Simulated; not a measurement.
A run. Input:

Input:
```yaml
crystal:
  lattice:
    - [4.3062086795, 0.0, 0.0]
    - [-2.1531043398, 3.7292861105, 0.0]
    - [0.0, 0.0, 3.6749004561]
  atoms:
    - { symbol: Li, position: [0.0, 0.0, 0.0] }
    - { symbol: C, position: [0.0, 0.3335859532, 0.5] }
    - { symbol: C, position: [0.0, 0.6664140468, 0.5] }
    - { symbol: C, position: [0.6664140468, 0.0, 0.5] }
    - { symbol: C, position: [0.3335859532, 0.0, 0.5] }
    - { symbol: C, position: [0.6664140468, 0.6664140468, 0.5] }
    - { symbol: C, position: [0.3335859532, 0.3335859532, 0.5] }
kpoints:
  mp_grid: { grid: [11, 11, 11] }
  band_path:
    path:
      - [[0.0, 0.0, 0.0], [0.5, 0.0, 0.0], [0.3333333333, 0.3333333333, 0.0], [0.0, 0.0, 0.0], [0.0, 0.0, 0.5], [0.5, 0.0, 0.5], [0.3333333333, 0.3333333333, 0.5], [0.0, 0.0, 0.5]]  # Γ-M-K-Γ-A-L-H-A
      - [[0.5, 0.0, 0.5], [0.5, 0.0, 0.0]]  # L-M
      - [[0.3333333333, 0.3333333333, 0.5], [0.3333333333, 0.3333333333, 0.0]]  # H-K
    npoints: 12
hamiltonian:
  xc: r2scan
  pseudopotentials: { paw: { folder: ./paw }, kind: paw }
scf:
  n_extra_bands: 14
  convergence: { dr2_threshold: 0.0000000001 }
  occupations: { method: gaussian, width: 0.05 }
checkpoint: { write: metal.run }
output:
  forces: true
  stress: true
  eigenvalues: true
  cutoff_correction: 700 eV
  dos:
    e_range: [-15.0, 12.0]
    de: 0.05
    nscf_kmesh: { grid: [17, 17, 17] }
    projected: { site_lists: { cell: [C, Li] } }
```

Output (shortened):

```
Pseudopotential: Li, paw, valence charge 3
Pseudopotential: C, paw, valence charge 4
Functional definition: r2SCAN
Crystal: 7 atoms, lattice volume = 59.016 Å³
Basis set: ecut = 500 eV, 1483 PW (Γ), exchange–correlation on 128×128×108 points (64 copies of the dense FFT grid, shifted against one another)
Bands: 28, of which v1, the nominal top of the filled ones, is band 14 counted from 1 (13 counted from 0)
Symmetry: 24 space group operations
Space group: P6/mmm (ITA 191), of the structure as read, at distance tolerance 3.9e-5 Å
k-points: 96 of 1331
SCF iter   1: F=—  HF=-1717.161275 eV  |F-HF|=—  |Δ(HF+E_count)|=         —  Δρ=1.07e-1  dr2=6.15e0  dr2_τ=1.76e0  ethr=3.10e-3  ⟨swp⟩=5.9  Hψ=12450  notcnv=0  defer=240
preconditioner: auto → none
SCF iter   2: F=—  HF=-1715.893211 eV  |F-HF|=—  |Δ(HF+E_count)|=    1.27e0  Δρ=6.27e-2  dr2=2.42e0  dr2_τ=2.75e-2  ethr=3.10e-3  ⟨swp⟩=3.0  Hψ=5390  notcnv=0  defer=653
SCF iter   3: F=—  HF=-1715.311660 eV  |F-HF|=—  |Δ(HF+E_count)|=   5.82e-1  Δρ=5.90e-3  dr2=1.44e-2  dr2_τ=1.14e-3  ethr=3.10e-3  ⟨swp⟩=3.2  Hψ=4741  notcnv=0  defer=650
SCF iter   4: F=—  HF=-1715.322692 eV  |F-HF|=—  |Δ(HF+E_count)|=   1.10e-2  Δρ=1.54e-3  dr2=2.00e-3  dr2_τ=1.50e-4  ethr=5.34e-5  ⟨swp⟩=2.3  Hψ=4871  notcnv=0  defer=678
SCF iter   5: F=—  HF=-1715.322174 eV  |F-HF|=—  |Δ(HF+E_count)|=   5.18e-4  Δρ=3.46e-4  dr2=6.68e-5  dr2_τ=5.21e-6  ethr=7.40e-6  ⟨swp⟩=2.0  Hψ=2944  notcnv=0  defer=678
SCF iter   6: F=—  HF=-1715.322173 eV  |F-HF|=—  |Δ(HF+E_count)|=   7.30e-7  Δρ=6.04e-5  dr2=1.09e-6  dr2_τ=1.71e-7  ethr=2.47e-7  ⟨swp⟩=2.0  Hψ=2973  notcnv=0  defer=678
SCF iter   7: F=—  HF=-1715.322173 eV  |F-HF|=—  |Δ(HF+E_count)|=   7.29e-7  Δρ=7.80e-6  dr2=2.61e-8  dr2_τ=3.67e-9  ethr=4.03e-9  ⟨swp⟩=2.0  Hψ=3368  notcnv=0  defer=678
SCF iter   8: F=—  HF=-1715.322173 eV  |F-HF|=—  |Δ(HF+E_count)|=   3.75e-9  Δρ=7.66e-7  dr2=1.04e-10  dr2_τ=1.43e-11  ethr=9.67e-11  ⟨swp⟩=2.0  Hψ=2981  notcnv=0  defer=678
SCF iter   9: F=-1715.322173 eV  HF=-1715.322173 eV  |F-HF|=0.00e0  |Δ(HF+E_count)|=  1.99e-10  Δρ=9.78e-8  dr2=2.91e-12  dr2_τ=4.18e-13  ethr=1.00e-12  ⟨swp⟩=11.6  Hψ=14256  notcnv=0
SCF 1 converged in 9 iterations: F = -1715.322173 eV  dr2 = 2.91e-12
NSCF: frozen V_eff on 111 k-points
NSCF: frozen V_eff on 297 k-points
SCF converged after 9 iterations
Free energy (F): -1715.322173 eV
Harris-Foulkes:  -1715.322173 eV  (|F-HF|=0.00e0)
Internal energy: -1715.321088 eV  (E = F + TS)
E sigma→0 (E₀):  -1715.321630 eV
Entropy (-TS):   -0.001085 eV (-0.155 meV/atom)
Estimated correction to a cutoff of 700 eV: -0.009069 eV
Fermi energy:    8.708481 eV
--- Per-component energies (eV) ---
  E_band       = -133.349899
  E_kinetic    = 552.769571
  E_local      = -1001.547390  (includes V_loc(G=0)·N_el)
  E_nonlocal   = 117.433688
  E_hartree    = 320.607887
  E_xc         = -287.922275
  E_vxc        = -397.294558  (∫ρ·V_xc dr)
  E_paw        = -634.557522  (= ΣΔE_a)
  E_vpaw       = -67.971876  (= ΣTr[D̂ρ^β])
  E_aug_tail   = 0.000107  (compensation charges beyond the density's cutoff)
  E_vtau       = 22.044789  (kinetic-family band-sum trace: ∫τ·v_τ [+ j·A + Jᵃ·Aᵃ] dr)
  E_ewald      = -781.956511
  E_core_change = -0.148643  (= ΣΔE_core)
  E_smearing   = -0.001085  (= −TS)
  E_closure    = 0.000000  (closes the sum)
  Σ components = -1715.322173   (vs F -1715.322173, Δ=0.00e0)
  [band-id]    e_kinetic+e_local+e_nonlocal+2·e_hartree+e_vxc+e_vpaw+e_augmentation_tail+e_vtau = -133.349894   (vs E_band -133.349899, Δ=5.31e-6)
--- Forces (eV/Å), atoms counted from 1 ---
  atom   1  Li     0.00000000     0.00000000     0.00000000
  atom   2  C     -0.00011787     0.00020416     0.00000000
  atom   3  C      0.00011787    -0.00020416     0.00000000
  atom   4  C     -0.00023575     0.00000000     0.00000000
  atom   5  C      0.00023575     0.00000000     0.00000000
  atom   6  C     -0.00011787    -0.00020416     0.00000000
  atom   7  C      0.00011787     0.00020416     0.00000000
  max |Σ_I F_I| component: 6.91e-18 eV/Å
--- Stress (GPa, compression-positive) ---
       -0.024589       0.000000       0.000000
        0.000000      -0.024589       0.000000
        0.000000       0.000000      -0.023649
  P = ⅓ Tr σ = -0.0243 GPa (-0.243 kbar)
--- Band table (eV; the first three rows and the last of 96) ---
  k-point 0: bands = ["-40.6043", "-13.4395", "-6.3985", "-6.3985", "-6.0840", "-6.0840", "-3.8311", "-3.5398", "-0.5285", "4.1075", "4.1075", "7.1686", "7.1686", "7.5522", "7.5522", "10.3424", "15.5117", "15.5117", "16.4705", "16.4705", "17.3617", "18.7155", …
  k-point 1: bands = ["-40.6042", "-13.4313", "-6.3879", "-6.3879", "-6.0760", "-6.0760", "-3.8348", "-3.5342", "-0.6304", "4.1090", "4.1090", "7.0382", "7.0382", "7.4641", "7.4641", "10.6308", "15.5718", "15.5718", "16.7084", "16.7084", "17.3856", "18.9464", …
  k-point 2: bands = ["-40.6038", "-13.4094", "-6.3592", "-6.3592", "-6.0542", "-6.0542", "-3.8444", "-3.5188", "-0.8906", "4.1131", "4.1131", "6.7131", "6.7131", "7.2379", "7.2379", "11.4423", "15.6609", "15.6609", "17.4352", "17.4352", "17.4532", "17.9784", …
  k-point 95: bands = ["-40.6024", "-11.0036", "-10.7277", "-10.0995", "-3.7308", "-2.4955", "-2.4619", "1.0295", "1.1033", "1.1980", "1.2804", "1.3442", "1.9099", "10.6145", "11.8743", "12.1595", "14.6680", "15.0474", "15.1927", "17.1108", "17.4982", …
```

Cost: around 40 core-seconds (rough) on shared cores.

The workflow started from a Materials Project entry (that database holds measured and hypothetical structures alike); the Crystallography Open Database copy checked does not list it. Its standing as an ambient phase is unchecked. Symmetry was held in the r²SCAN relaxation; of distortions, only those at the zone centre were tested.

Potentials: the earlier of the program's two PAW sets. The files were generated under PBE; for other functionals the program regenerates the frozen cores, and for LDA and PBEsol the local potential too.

The program is a plane-wave DFT code.
